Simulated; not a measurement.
**TiSi2 (C54 type, space group Fddd): scan of one atom of the cell**

Starting cell, TiSi2 (C54 type, space group Fddd):

```yaml
crystal:
  lattice:
    - [0.00000, 4.13234, 4.28268]
    - [2.40310, 0.00000, 4.28268]
    - [2.40310, 4.13234, 0.00000]
  atoms:
    - { symbol: Si, position: [0.66302, 0.33698, 0.66302] }
    - { symbol: Si, position: [0.33698, 0.66302, 0.33698] }
    - { symbol: Si, position: [0.58698, 0.91302, 0.58698] }
    - { symbol: Si, position: [0.91302, 0.58698, 0.91302] }
    - { symbol: Ti, position: [0.00000, 0.00000, 0.00000] }
    - { symbol: Ti, position: [0.25000, 0.25000, 0.25000] }
```

In each cell atom 6 (Ti, nearest neighbour Si at 2.558 Å; its periodic images, 4.8 Å or more away, move with it) moves by s·(0.000, 0.000, 1.000) (along Cartesian z), the rest being held.

Computed with PBE (plane waves to 420 eV, PAW, scalar-relativistic). k mesh 10×10×10 (Γ-centred), Fermi-Dirac smearing 0.05 eV. The energy includes the smearing's −TS. Compression counts positive. With partly filled bands, energies and forces of such displacements shift with the k mesh and the smearing. F∥ is the force on the atom along that direction. TiSi2 is run without spin polarisation. TiSi2 was relaxed with its symmetry unable to fall. The zero of ΔE is the undisplaced structure.

```csv
s (Å),ΔE (eV/cell),F∥ (eV/Å),P (GPa)
-0.260,0.501,4.005,2.6
-0.208,0.316,3.117,1.7
-0.156,0.176,2.286,0.9
-0.104,0.078,1.500,0.4
-0.052,0.019,0.743,0.1
0.000,0.000,0.000,0.0
0.052,0.019,-0.743,0.1
0.104,0.078,-1.500,0.4
0.156,0.176,-2.286,0.9
0.208,0.316,-3.117,1.7
0.260,0.501,-4.005,2.6
```

Key numbers:

```
Quantity                                                                                                                                         Result
--------------------------------------------------------  ---------------------------------------------------------------------------------------------
Energy at s = 0.260 Å                                                                                                                      501 meV/cell
Force along the line at s = -0.260 Å                                                                                                          4.01 eV/Å
Symmetry of the curve                                                                                                     even: the same for both signs
Shape of the curve                                                                       a single well with its minimum at or next to zero displacement
Force constant k = d²E/ds² at s = 0 (finite differences)                                                                                     14.2 eV/Å²
Harmonic estimate at the end of the scan                  ½ks² = 482 meV/cell against the computed 501 meV/cell, so the well is close to harmonic there
```

(For displaced atoms, the force is minus the slope of the energy, and its curvature is a force constant, which sets phonon frequencies.)
